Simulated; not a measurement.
## Varying the input for AlFe3B

All trials start from this input:

```yaml
crystal:
  lattice:
    - [3.822322, 0.0, 0.0]
    - [0.0, 3.822322, 0.0]
    - [0.0, 0.0, 3.822322]
  atoms:
    - { symbol: Al, position: [0.5, 0.5, 0.5] }
    - { symbol: Fe, position: [0.5, 0.0, 0.0], spin: 4.0 }
    - { symbol: Fe, position: [0.0, 0.5, 0.0], spin: 4.0 }
    - { symbol: Fe, position: [0.0, 0.0, 0.5], spin: 4.0 }
    - { symbol: B, position: [0.0, 0.0, 0.0] }
basis:
  ecutwfc: 420
kpoints:
  mp_grid: { grid: [4, 4, 4] }
hamiltonian:
  xc: pbe
scf:
  occupations: { method: gaussian, width: 0.1 }
  lower_state_search: "off"
output:
  forces: true
  stress: true
  eigenvalues: true
  populations: true
magnetization:
  spin_polarized: true
```

Command:

```bash
dft run input.yaml --threads 1 --pin off --max-ram 1331MiB --backend cpu --events-out ev --progress --plain --runs-dir out
```

The run converges in 13 SCF iterations on 10 irreducible k-points: pressure -1.18 GPa, no gap, cell moment 4.13 μB.

These settings were drawn at random to show what each does; none of the numbers is a converged property of the crystal. Each trial's input is given as a difference from the reference's; energies are extrapolated to zero smearing where there is one, and pressure is positive in compression.

Question: Trial 1 (origin moved):

```diff
 crystal:
   atoms:
-    - { symbol: Al, position: [0.5, 0.5, 0.5] }
-    - { symbol: Fe, position: [0.5, 0.0, 0.0], spin: 4.0 }
-    - { symbol: Fe, position: [0.0, 0.5, 0.0], spin: 4.0 }
-    - { symbol: Fe, position: [0.0, 0.0, 0.5], spin: 4.0 }
-    - { symbol: B, position: [0.0, 0.0, 0.0] }
+    - { symbol: Al, position: [0.848, 0.72, 0.869], spin: -0.13 }
+    - { symbol: Fe, position: [0.848, 0.22, 0.369], spin: 1.53 }
+    - { symbol: Fe, position: [0.348, 0.72, 0.369], spin: 1.53 }
+    - { symbol: Fe, position: [0.348, 0.22, 0.869], spin: 1.53 }
+    - { symbol: B, position: [0.348, 0.22, 0.369], spin: -0.12 }
 kpoints:
-  mp_grid: { grid: [4, 4, 4] }
+  mp_grid: { kspacing: 0.57 }
 hamiltonian:
-  xc: pbe
+  xc: lda
 scf:
-  occupations: { method: gaussian, width: 0.1 }
+  occupations: { method: tetrahedron }
+  mixing: { algorithm: anderson, beta: 0.13 }
+  initial_density: { chi_scale: 0, normalization: atom }
+  max_iter: 99
```

What happens?

Answer: The run converges in 22 SCF iterations on 4 irreducible k-points: pressure -13.72 GPa, no gap, cell moment 4.00 μB. It warns that the printed bands weren't solved further after the SCF; that the state wasn't tested for a lower one; that forces and stress under tetrahedra may miss the energy's slope.

Question: Trial 2:

```diff
 crystal:
   atoms:
-    - { symbol: Fe, position: [0.5, 0.0, 0.0], spin: 4.0 }
-    - { symbol: Fe, position: [0.0, 0.5, 0.0], spin: 4.0 }
-    - { symbol: Fe, position: [0.0, 0.0, 0.5], spin: 4.0 }
+    - { symbol: Fe, position: [0.5, 0.0, 0.0] }
+    - { symbol: Fe, position: [0.0, 0.5, 0.0] }
+    - { symbol: Fe, position: [0.0, 0.0, 0.5] }
 basis:
-  ecutwfc: 420
+  ecutwfc: 430
 kpoints:
-  mp_grid: { grid: [4, 4, 4] }
+  mp_grid: { grid: [2, 2, 2] }
+  band_path: { path: [VBM, CBM], npoints: 5 }
 hamiltonian:
-  xc: pbe
+  xc: r2scan
 scf:
-  lower_state_search: "off"
 output:
-  populations: true
-magnetization:
-  spin_polarized: true
```

What does the program give?

Answer: The run converges in 8 SCF iterations on 4 irreducible k-points: pressure -13.00 GPa, no gap. It warns that the cutoff lies under the recommended one, 500 eV for these potentials.

Question: Trial 3:

```diff
 crystal:
   atoms:
-    - { symbol: Al, position: [0.5, 0.5, 0.5] }
-    - { symbol: Fe, position: [0.5, 0.0, 0.0], spin: 4.0 }
-    - { symbol: Fe, position: [0.0, 0.5, 0.0], spin: 4.0 }
-    - { symbol: Fe, position: [0.0, 0.0, 0.5], spin: 4.0 }
-    - { symbol: B, position: [0.0, 0.0, 0.0] }
+    - { symbol: Al, position: [0.5, 0.5, 0.5], spin: -0.13 }
+    - { symbol: Fe, position: [0.5, 0.0, 0.0], spin: 1.53 }
+    - { symbol: Fe, position: [0.0, 0.5, 0.0], spin: 1.53 }
+    - { symbol: Fe, position: [0.0, 0.0, 0.5], spin: 1.53 }
+    - { symbol: B, position: [0.0, 0.0, 0.0], spin: -0.12 }
+  symmetry: { detect: true }
 basis:
-  ecutwfc: 420
+  ecutwfc: 30
 scf:
-  occupations: { method: gaussian, width: 0.1 }
+  occupations: { method: gaussian, width: -0.1 }
+  max_iter: 54
```

What happens?

Answer: The program refuses the input:

```text
Error: invalid value for `scf.occupations.width`: must be finite and ≥ 0; got -0.1 eV
```

Next try, with these keys changed back:

```diff
 scf:
-  occupations: { method: gaussian, width: -0.1 }
+  occupations: { method: gaussian, width: 0.1 }
```

The program refuses the input:

```text
Error: inconsistent input (basis.ecutwfc, kpoints): the smallest per-k basis holds n_pw = 19 plane waves (k-point 0, counted from 0 among those solved) but the deck needs at least 30 band(s) per channel, and no run solves more bands than the smallest per-k basis has plane waves …
```

Next try, with these keys changed back:

```diff
 basis:
-  ecutwfc: 30
+  ecutwfc: 420
```

The run converges in 13 SCF iterations on 10 irreducible k-points: the reference's energy to 0.01 meV per atom, pressure -1.18 GPa, no gap, cell moment 4.13 μB.

Question: Trial 4:

```diff
 crystal:
   atoms:
-    - { symbol: Al, position: [0.5, 0.5, 0.5] }
-    - { symbol: Fe, position: [0.5, 0.0, 0.0], spin: 4.0 }
-    - { symbol: Fe, position: [0.0, 0.5, 0.0], spin: 4.0 }
-    - { symbol: Fe, position: [0.0, 0.0, 0.5], spin: 4.0 }
-    - { symbol: B, position: [0.0, 0.0, 0.0] }
+    - { symbol: Al, position: [0.5, 0.5, 0.5], spin: -0.13 }
+    - { symbol: Fe, position: [0.5, 0.0, 0.0], spin: 1.53 }
+    - { symbol: Fe, position: [0.0, 0.5, 0.0], spin: 1.53 }
+    - { symbol: Fe, position: [0.0, 0.0, 0.5], spin: 1.53 }
+    - { symbol: B, position: [0.0, 0.0, 0.0], spin: -0.12 }
 hamiltonian:
+  dispersion: d3bj
```

How does this run end?

Answer: The run converges in 13 SCF iterations on 10 irreducible k-points: pressure -6.12 GPa, no gap, cell moment 4.13 μB.

Question: Trial 5:

```diff
 crystal:
   atoms:
-    - { symbol: Al, position: [0.5, 0.5, 0.5] }
-    - { symbol: Fe, position: [0.5, 0.0, 0.0], spin: 4.0 }
-    - { symbol: Fe, position: [0.0, 0.5, 0.0], spin: 4.0 }
-    - { symbol: Fe, position: [0.0, 0.0, 0.5], spin: 4.0 }
-    - { symbol: B, position: [0.0, 0.0, 0.0] }
+    - { symbol: Al, position: [0.5, 0.5, 0.5], spin: -0.13 }
+    - { symbol: Fe, position: [0.5, 0.0, 0.0], spin: 1.53 }
+    - { symbol: Fe, position: [0.0, 0.5, 0.0], spin: 1.53 }
+    - { symbol: Fe, position: [0.0, 0.0, 0.5], spin: 1.53 }
+    - { symbol: B, position: [0.0, 0.0, 0.0], spin: -0.12 }
 scf:
-  occupations: { method: gaussian, width: 0.1 }
+  occupations: { method: methfessel_paxton, width: 0.018 }
```

What does the program give?

Answer: The run converges in 12 SCF iterations on 10 irreducible k-points: energy 0.45 meV per atom above the reference, pressure -1.18 GPa, no gap, cell moment 4.12 μB. It warns that the state wasn't tested for a lower one.

Question: Trial 6 (origin moved):

```diff
 crystal:
   atoms:
-    - { symbol: Al, position: [0.5, 0.5, 0.5] }
-    - { symbol: Fe, position: [0.5, 0.0, 0.0], spin: 4.0 }
-    - { symbol: Fe, position: [0.0, 0.5, 0.0], spin: 4.0 }
-    - { symbol: Fe, position: [0.0, 0.0, 0.5], spin: 4.0 }
-    - { symbol: B, position: [0.0, 0.0, 0.0] }
+    - { symbol: Al, position: [0.898, 1.349, 1.491], spin: -0.13 }
+    - { symbol: Fe, position: [0.898, 0.849, 0.991], spin: 1.53 }
+    - { symbol: Fe, position: [0.398, 1.349, 0.991], spin: 1.53 }
+    - { symbol: Fe, position: [0.398, 0.849, 1.491], spin: 1.53 }
+    - { symbol: B, position: [0.398, 0.849, 0.991], spin: -0.12 }
 basis:
+  xc_grid: 1
```

How does this run end?

Answer: The run converges in 14 SCF iterations on 10 irreducible k-points: energy 0.01 meV per atom below the reference, pressure -1.18 GPa, no gap, cell moment 4.13 μB.

Wall times with 5 atoms in the input, where recorded: LDA single point, 8.4 s; PBE single point (4 runs), 8.9 to 12 s each; PBE+D3(BJ) single point, 12 s; r2SCAN single point, 44 s. They ran on one thread (processor not recorded). The times give a sense of scale, and aren't a controlled comparison. The program was a development build.
